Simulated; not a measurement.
An input:

Input:
```yaml
crystal:
  lattice:
    - [0.0, 3.6520717903, 3.6520717903]
    - [3.6520717903, 0.0, 3.6520717903]
    - [3.6520717903, 3.6520717903, 0.0]
  atoms:
    - { symbol: Zr, position: [0.5, 0.5, 0.5] }
    - { symbol: Zr, position: [0.75, 0.75, 0.75] }
    - { symbol: Ir, position: [0.125, 0.125, 0.125] }
    - { symbol: Ir, position: [0.625, 0.125, 0.125] }
    - { symbol: Ir, position: [0.125, 0.125, 0.625] }
    - { symbol: Ir, position: [0.125, 0.625, 0.125] }
kpoints:
  mp_grid: { grid: [10, 10, 10] }
  band_path:
    path:
      - [[0.0, 0.0, 0.0], [0.5, 0.0, 0.5], [0.625, 0.25, 0.625]]  # Γ-X-U
      - [[0.375, 0.375, 0.75], [0.0, 0.0, 0.0], [0.5, 0.5, 0.5], [0.5, 0.25, 0.75], [0.5, 0.0, 0.5]]  # K-Γ-L-W-X
    npoints: 18
basis: { xc_grid: 2 }
hamiltonian:
  xc: lda
  pseudopotentials: { kind: paw }
scf:
  n_extra_bands: 12
  convergence: { dr2_threshold: 0.0000000001 }
  occupations: { method: gaussian, width: 0.1 }
checkpoint: { write: metal.run }
output:
  forces: true
  stress: true
  eigenvalues: true
  cutoff_correction: 700 eV
  dos:
    e_range: [-15.0, 12.0]
    de: 0.05
    nscf_kmesh: { grid: [15, 15, 15] }
    projected: { site_lists: { cell: [Ir, Zr] } }
```

Problem. How many symmetry operations and irreducible k-points will the run report?

Solution. 48 operations, 47 of 1000 k-points.

Problem. With a cutoff of 420 eV, how many plane waves at Γ?

Solution. 1917.

It took about 70 core-seconds (a rough figure) on shared server cores.

Space group Fd-3m (cubic Laves (MgCu2 type)). The workflow started from an entry of the Crystallography Open Database (COD). Its standing as an ambient phase is unchecked. The LDA relaxation kept the symmetry of its start. At this level the phase is dynamically unstable (imaginary phonons). No spin polarisation was allowed. Scalar-relativistic: spin–orbit coupling is off unless named, which matters more the heavier the elements.

Potentials: the later of the program's two PAW sets.

The program is a plane-wave DFT code.
